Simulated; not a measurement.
This cell of VN (rock salt) is off equilibrium:

```xyz
2
Lattice="0.0000 2.0584 2.0584 2.0584 0.0000 2.0584 2.0584 2.0584 0.0000" Properties=species:S:1:pos:R:3 pbc="T T T"
N      0.1640     0.0000     0.0000
V      2.0584     2.0584     2.0584
```

Method: PBE (plane waves to 420 eV, PAW, scalar-relativistic). k mesh 16×16×16 (Γ-centred), Fermi-Dirac smearing 0.05 eV. Energies are smeared free energies. Stress and pressure are positive under compression. With partly filled bands, energies and forces of such displacements shift with the k mesh and the smearing. VN is run without spin polarisation. VN was relaxed with its symmetry unable to fall.

**Question.** What forces act on the atoms (eV/Å, Cartesian)?

**Answer.** 
| atom | Fx | Fy | Fz |
|---|---|---|---|
| N1 | -1.138 | 0.000 | 0.000 |
| V2 | 1.138 | 0.000 | 0.000 |

**Question.** What is the stress tensor (GPa)?

**Answer.** 
```
   13.3      0.0      0.0
    0.0      0.1      0.0
    0.0      0.0      0.1
```
The pressure, a third of the trace, is 4.5 GPa.

**Question.** In it atom 1 sits (0.164, 0.000, 0.000) Å away from its relaxed site. What is its energy relative to the relaxed cell?

**Answer.** 82 meV/cell.

(For displaced atoms, the force is minus the slope of the energy, and its curvature is a force constant, which sets phonon frequencies.)
